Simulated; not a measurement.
With LDA (plane waves, PAW), InAs in the rock salt structure (Fm-3m) relaxes to a = 5.600 Å. In has 6 nearest neighbours from 2.80 Å (octahedral); As has 6 nearest neighbours from 2.80 Å (octahedral). Its formation energy from the elements is -0.071 eV/atom, with no fitted shifts.

Electronic character: metallic (no gap).

The bulk modulus is 76.8 GPa. The relaxed-ion elastic constants in GPa are C11 = 159, C12 = 35.2, C44 = 20.0. The elastic constants imply a Debye temperature near 252 K. The highest mode at Γ lies at 127 cm^-1.

The workflow started from a Materials Project entry (that database holds measured and hypothetical structures alike); the Crystallography Open Database copy checked does not list it. It is not the phase usual at ambient conditions (space group No. 216). The LDA relaxation kept the symmetry of its start; of distortions, only those at the zone centre were tested. As this level gives no gap, shear constants depend on the k-mesh and smearing (Fermi–Dirac, 0.1 eV here). As this level gives no gap, phonon frequencies hold no LO–TO term and depend on the k-mesh and smearing (Fermi–Dirac, 0.1 eV here). The references are the lowest solids computed at this level, not always the standard phases. Scalar-relativistic: spin–orbit coupling is off unless named, which matters more the heavier the elements.

Potentials: the later of the program's two PAW sets.
